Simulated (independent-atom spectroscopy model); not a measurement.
Calculated for a thin film: kinematic factor at the mean atomic weight, Rutherford cross section in the laboratory frame with L'Ecuyer screening, area = atoms × cross section. Energy loss, isotope splitting and nuclear resonances are left out, resolution is ideal, and atoms about as light as the ion give no peak. Conditions: 0.3 MeV ¹H ions, scattering angle 170°.

**Question.** Which composition gives this spectrum?

```
energy (keV)  relative intensity
       167.9                0.32
       243.0                18.0
       286.3               100.0
       290.3                94.0
```

In this model the signal per atom, relative to the largest, is 0.00342 for the peak at 167.9, 0.0319 for the peak at 243.0, 0.532 for the peak at 286.3, 1.00 for the peak at 290.3.

A. Rb₂Li₂Sb₂F₅
B. Rb₂LiSbF₆
C. Rb₂Li₂Sb₂F₇
D. Rb₂Li₂Sb₃F₄

**Answer.** B. Assignments: 167.9 Li, 243.0 F, 286.3 Rb, 290.3 Sb. Intensity over signal per atom gives Li 0.32/0.00342 ≈ 94, F 18.0/0.0319 ≈ 560, Rb 100.0/0.532 ≈ 190, Sb 94.0/1.00 ≈ 94, in the ratio 1 : 6 : 2 : 1.
